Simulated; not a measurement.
Relaxed-ion elastic tensor of SiSn (CsCl type, Pm-3m) in GPa (Voigt order), the unnamed program at the PBEsol level (PAW); density 5.97 g/cm³, 20.42 Å³ per atom.

```tsv
	1	2	3	4	5	6
1	70.8	73.0	73.0	0.0	0.0	0.0
2	73.0	70.8	73.0	0.0	0.0	0.0
3	73.0	73.0	70.8	0.0	0.0	0.0
4	0.0	0.0	0.0	25.6	0.0	0.0
5	0.0	0.0	0.0	0.0	25.6	0.0
6	0.0	0.0	0.0	0.0	0.0	25.6
```

Q: Is the crystal mechanically stable?

A: No: the smallest eigenvalue of C is -2.2 GPa.

The cell is a constructed one: a structure type filled with these elements; neither database checked (COD, Materials Project) lists it. Whether it is the stable phase at ambient conditions was not checked. Symmetry was held in the PBEsol relaxation. At this level the phase is mechanically unstable. As this level gives no gap, shear constants depend on the k-mesh and smearing (Fermi–Dirac, 0.1 eV here). Scalar-relativistic: spin–orbit coupling is off unless named, which matters more the heavier the elements.

Potentials: the earlier of the program's two PAW sets. The files were generated under PBE; for other functionals the program regenerates the frozen cores, and for LDA and PBEsol the local potential too.
